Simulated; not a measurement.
Method: PBEsol, scalar-relativistic; no spin polarisation; PAW, 420 eV, 8×8×8 k-mesh, Gaussian smearing of 0.05 eV; PAW files: the program's generated set soft_2.

A crystal of composition XI2, relaxed at this level of theory, gives this pattern between 10° and 80°.

Cu Kα1 powder pattern (kinematic, no thermal factors).
```json
{"2θ (°)": "20.54", "relative intensity": "50"}
{"2θ (°)": "33.85", "relative intensity": "100"}
{"2θ (°)": "39.92", "relative intensity": "28"}
{"2θ (°)": "48.62", "relative intensity": "18"}
{"2θ (°)": "53.31", "relative intensity": "13"}
{"2θ (°)": "60.55", "relative intensity": "38"}
{"2θ (°)": "64.66", "relative intensity": "10"}
{"2θ (°)": "71.21", "relative intensity": "12"}
{"2θ (°)": "75.01", "relative intensity": "10"}
```

Question: Which lattice and cell does the pattern come from?

Answer: Cubic, space group Fm-3m (No. 225), a = 7.485 Å, b = 7.485 Å, c = 7.485 Å, α = 90.00°, β = 90.00°, γ = 90.00°. The line positions fix the lattice at most, not the space group, and lines under 1 % of the strongest aren't listed; this is the group of the computed cell.

A compound XI2 has these computed properties.

- Band gap: zero (metallic)
- Density of states at the Fermi level: about 1 states/(eV·atom)
- f electrons (orthogonalised atomic orbitals): X 0.62
- Formation energy from the elements (0 K, uncorrected): -0.58 eV/atom
- Bulk modulus (Birch–Murnaghan): 53 GPa
- Pressure derivative B0′: 4.7

Sites: X on 4a, I on 8c.

Question: Which element is X?
A. Ac
B. Pa
C. Ra
D. Th

Answer: D. X is Th, so the compound is ThI2.

This is a trial structure made by placing the elements on a prototype's sites, so it needn't be the stable form.

Spin–orbit coupling, which matters for such heavy elements, is left out. Compounds of this kind are often insulators, so the metal found may come from the functional, which lacks a U or exact exchange, or from the structure.

Cost: 5 of the runs behind this (PBEsol single point; inputs of 3 atoms) took 3.1 to 14 s of wall time each (median 3.2 s), on 4 threads of Arm Neoverse N1. Launch command: `dft run input.yaml --threads 4 --pin off --max-ram 4096MiB --backend cpu --events-out ev --progress --plain --runs-dir out`. The hosts were shared, and the program was a development build.
